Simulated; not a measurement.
HfS2:
```cif
data_HfS2
_chemical_formula_sum 'Hf1 S2'
_space_group_name_H-M_alt 'P 1'
_space_group_IT_number 1
_cell_length_a 3.55666
_cell_length_b 3.55666
_cell_length_c 5.68034
_cell_angle_alpha 90.000
_cell_angle_beta 90.000
_cell_angle_gamma 120.000
loop_
_space_group_symop_operation_xyz
  'x, y, z'
loop_
_atom_site_label
_atom_site_type_symbol
_atom_site_fract_x
_atom_site_fract_y
_atom_site_fract_z
_atom_site_occupancy
Hf1 Hf 0.00000 0.00000 0.00000 1
S1 S 0.33333 0.66667 0.25451 1
S2 S 0.66667 0.33333 0.74549 1
```

This is the LDA-relaxed structure.

**Question.** All from plane-wave PAW LDA, unless another level is named. Give the Born charges (a third of the trace).

**Answer.** Hf +5.32, S -2.66 e.

**Question.** And the static dielectric constant ε0 (ions relaxed, cell fixed)?

**Answer.** 46.8 (xx = yy), 7.57 (zz).

**Question.** Predict the electronic dielectric constant ε∞ (DFPT).

**Answer.** 12.2 (xx = yy), 6.76 (zz).

Space group P-3m1 (CdI2 type). The cell was relaxed with LDA under the symmetry of its start; phonons on a q-mesh show no instability. No spin polarisation was allowed. A crystal of weakly bound layers computed without a dispersion correction: the cell and the soft elastic constants depend strongly on that. Scalar-relativistic: spin–orbit coupling is off unless named, which matters more the heavier the elements.

Potentials: the later of the program's two PAW sets.
